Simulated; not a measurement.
## PIr2: reading a single point

```yaml
crystal:
  lattice:
    - [0.00000, 2.80528, 2.80528]
    - [2.80528, 0.00000, 2.80528]
    - [2.80528, 2.80528, 0.00000]
  atoms:
    - { symbol: Ir, position: [0.25000, 0.25000, 0.25000] }
    - { symbol: Ir, position: [0.75000, 0.75000, 0.75000] }
    - { symbol: P, position: [0.00000, 0.00000, 0.00000] }
```

Single point with PBEsol, no spin polarisation. Cutoff 420 eV, PAW datasets, 8×8×8 Γ-centred k mesh, gaussian filling (width 0.0112 eV).

- Electronic structure: It is a metal, with about 1.1 states/eV a cell as the mean within 0.25 eV of the Fermi level, mostly Ir d (73 %).
- Charges: Bader charges in e: P +0.32, Ir -0.16. In the mean P gives up most and Ir takes most.
- Formation energy: -0.41 eV an atom against the elements' usual phases (free molecules for gases, crystals otherwise, with no correction for O₂ or N₂), so it is bound against them; other compounds may still compete. Relaxing would lower it.
- Stress: The pressure is -11.5 GPa (compression positive), so with the atoms held at these fractions the cell would first shrink.

Origin: a known structure type with other elements, at an estimated volume, so it need not be a known compound.

The run behind this (3 atoms in its input) needed 24 s of wall time on one thread of Intel Xeon Platinum 8375C (Ice Lake). Command: `dft run input.yaml --threads 1 --pin off --max-ram 2560MiB --backend cpu --events-out ev --progress --plain --runs-dir out`. The host was shared with other jobs. The program was a development build.
